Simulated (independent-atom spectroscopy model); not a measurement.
## Simulated characterisation of DyBi₂ClO₄

Density 8.542 g/cm³ (from a cell in the Crystallography Open Database); formula mass 680 g/mol; mass fractions Dy 23.9 %, Bi 61.5 %, Cl 5.2 %, O 9.4 %.

**X-ray optical constants.** Calculated from Henke scattering factors for independent atoms, n = 1 − δ + iβ; rough below about 100 eV and near edges. The attenuation length counts photoabsorption alone, and no critical angle is given where β exceeds 0.3 δ.

| hν (eV) | δ | β | attenuation length (μm) | critical angle (°) |
| --- | --- | --- | --- | --- |
| 183.3 | 1.414e-02 | 5.630e-03 | 0.0956 | – |
| 524.9 | 2.289e-03 | 1.663e-03 | 0.113 | – |
| 1650 | 4.025e-04 | 1.299e-04 | 0.460 | – |
| 2984.3 | 1.337e-04 | 4.929e-05 | 0.671 | – |
| 8047.8 | 2.129e-05 | 2.364e-06 | 5.19 | 0.374 |
| 9251.7 | 1.629e-05 | 1.705e-06 | 6.26 | 0.327 |
| 13100 | 7.962e-06 | 4.894e-07 | 15.4 | 0.229 |
| 17479.3 | 4.664e-06 | 4.390e-07 | 12.9 | 0.175 |

The total electron density is 2.13 per Å³.

**Electron mean free paths.** Calculated: TPP-2M for λ, Dirac partial waves of free atoms for elastic scattering, and the effective attenuation length L = λ(1 − 0.738 ω), ω being the single-scattering albedo. The TPP-2M gap parameter is set to 0, which shortens the paths if the solid is an insulator. Both formulas are extrapolated above 2 keV.

TPP-2M valence count per formula unit: 50; free-electron plasmon energy 22.8 eV.

```
energy (eV)  inelastic λ (nm)  elastic (nm)  transport (nm)  albedo  attenuation length (nm)
        152             0.538         0.356            1.28   0.295                    0.421
        262             0.703         0.467            2.05   0.256                    0.570
        500              1.05         0.687            3.02   0.259                    0.853
        700              1.33         0.834            3.84   0.258                     1.08
       1200              1.98          1.13            6.31   0.239                     1.63
       1400              2.23          1.23            7.38   0.232                     1.85
       3000              4.07          1.90            18.0   0.185                     3.52
      10000              11.0          3.96            93.2   0.106                     10.2
```

**Electron-excited X-ray lines.** Line intensities are computed for a thin foil, without absorption or detector efficiency. Only a fixed set of main lines is modelled (Kα, Kβ; from Sc Lℓ, Lη, Lα, Lβ1-4,6,15, Lγ1-3; from Gd Mα and Mβ, which are rough), and Siegbahn partners within 80 eV are merged at their weighted mean. Lines under 0.5 % are left out.

Conditions: 300 keV beam, spectrum up to 20 keV.

| energy (keV) | assignment | relative intensity |
| --- | --- | --- |
| 0.525 | O Kα1,2 | 60.6 |
| 1.291 | Dy Mα1,2 | 19.9 |
| 1.328 | Dy Mβ | 7.5 |
| 2.422 | Bi Mα1,2 | 100.0 |
| 2.525 | Bi Mβ | 51.0 |
| 2.622 | Cl Kα1,2 | 29.0 |
| 2.816 | Cl Kβ1,3 | 2.3 |
| 5.743 | Dy Lℓ | 1.3 |
| 6.491 | Dy Lα1,2 | 30.3 |
| 7.204 | Dy Lβ4 | 2.6 |
| 7.248 | Dy Lβ1 | 13.4 |
| 7.370 | Dy Lβ3 | 3.6 |
| 7.636 | Dy Lβ2,15 | 5.1 |
| 8.426 | Dy Lγ1 | 2.3 |
| 8.737 | Dy Lγ2,3 | 1.5 |
| 9.419 | Bi Lℓ | 3.4 |
| 10.731 | Bi Lα2 | 6.5 |
| 10.839 | Bi Lα1 | 57.5 |
| 11.712 | Bi Lη | 0.60 |
| 12.480 | Bi Lβ6 | 0.85 |
| 12.691 | Bi Lβ4 | 2.9 |
| 12.976 | Bi Lβ2,15 | 12.4 |
| 13.024 | Bi Lβ1 | 22.1 |
| 13.211 | Bi Lβ3 | 3.1 |
| 15.248 | Bi Lγ1 | 4.6 |
| 15.582 | Bi Lγ2 | 0.75 |
| 15.709 | Bi Lγ3 | 0.88 |
